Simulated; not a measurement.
**CdSe with Sr replacing Cd: do the settings matter for the field gradients?**

Cell: a supercell of CdSe (wurtzite type, P6_3mc) built from a COD entry (the entry's cell lengths or inner coordinates differ somewhat from later room-temperature determinations), with all atoms left at the host's positions.

Space group P3m1 (No. 156); a = 8.6000, c = 14.0400 Å, γ = 120.00°.

```
site  Wyckoff  site symmetry       x       y       z
  Sr       1a            3m.  0.0000  0.0000  0.0000
 Cd2       1a            3m.  0.0000  0.0000  0.5000
 Cd3       3d            .m.  0.0000  0.5000  0.0000
 Cd4       3d            .m.  0.0000  0.5000  0.5000
 Cd9       3d            .m.  0.1667  0.8333  0.2500
Cd10       3d            .m.  0.1667  0.8333  0.7500
Cd15       1c            3m.  0.6667  0.3333  0.2500
Cd16       1c            3m.  0.6667  0.3333  0.7500
Se17       1a            3m.  0.0000  0.0000  0.1925
Se18       1a            3m.  0.0000  0.0000  0.6925
Se19       3d            .m.  0.0000  0.5000  0.1925
Se20       3d            .m.  0.0000  0.5000  0.6925
Se25       3d            .m.  0.1667  0.8333  0.4425
Se26       3d            .m.  0.1667  0.8333  0.9425
Se31       1c            3m.  0.6667  0.3333  0.4425
Se32       1c            3m.  0.6667  0.3333  0.9425
```

One atom of each set is listed.

Reference run. Computed with an electronic-structure code: DFT, PBE, plane waves and PAW, scalar-relativistic, 420 eV cutoff, Γ-centred 3×3×2 k-points, Fermi–Dirac smearing 0.01 eV.

Q: The input is changed as follows: `basis.ecutwfc`: not typed → 25.7 Ry; `scf.mixing.algorithm`: not typed → broyden; `scf.mixing.beta`: not typed → 0.05; `scf.eigensolver.kind`: not typed → davidson. What happens to V_zz (10²¹ V/m²) and η?

A: 

```tsv
site	V_zz reference	η reference	V_zz changed	η changed
Sr	2.33	0.00	2.32	0.00
Cd2	3.28	0.00	3.28	0.00
Cd3	3.16	0.22	3.16	0.22
Cd4	2.95	0.00	2.94	0.00
Cd9	2.75	0.00	2.74	0.00
Cd10	3.12	0.03	3.11	0.03
Cd15	2.89	0.00	2.89	0.00
Cd16	3.14	0.00	3.14	0.00
Se17	-18.88	0.00	-18.88	0.00
Se18	-1.13	0.00	-1.13	0.00
Se19	-1.71	0.17	-1.72	0.17
Se26	-19.86	0.09	-19.85	0.09
```

No V_zz moves by more than 0.02. The table leaves out 4 of the 16 sites, with |V_zz| up to 1.61; their tensors move by 0.01 at most along any direction. The statements above cover all sites. SCF iterations: 8 and 14. New warnings: cutoff below recommended. In the changed run the cutoff of 350 eV lies below the one recommended for these PAW files, yet the gradients stay close to the reference.

On the reference run: The defect repeats with the cell of 32 atoms, so it feels its images: sites between two images don't show the values beside a lone defect, and zeros or small values of η there can come from the images' arrangement. Cd and Se carry a gradient in the pure host already, so the values there aren't the defect's effect alone. Without spin–orbit coupling (the program notes it for Cd and Sr) the gradients can shift by some per cent, and by up to a factor of two as the program warns. The neighbours have not yet relaxed around the defect (largest force 2.3 eV/Å), and relaxing can change the values around it severalfold.

Timing: of two timed runs behind this (inputs of 32 atoms), the shorter needed 90 s of wall time and the longer 3 min, on 4 threads of Arm Neoverse V2. Launch command: `dft run input.yaml --threads 4 --pin off --max-ram 8192MiB --backend cpu --events-out ev --progress --plain --runs-dir out`. The machines were shared with other jobs. The program was a development build.
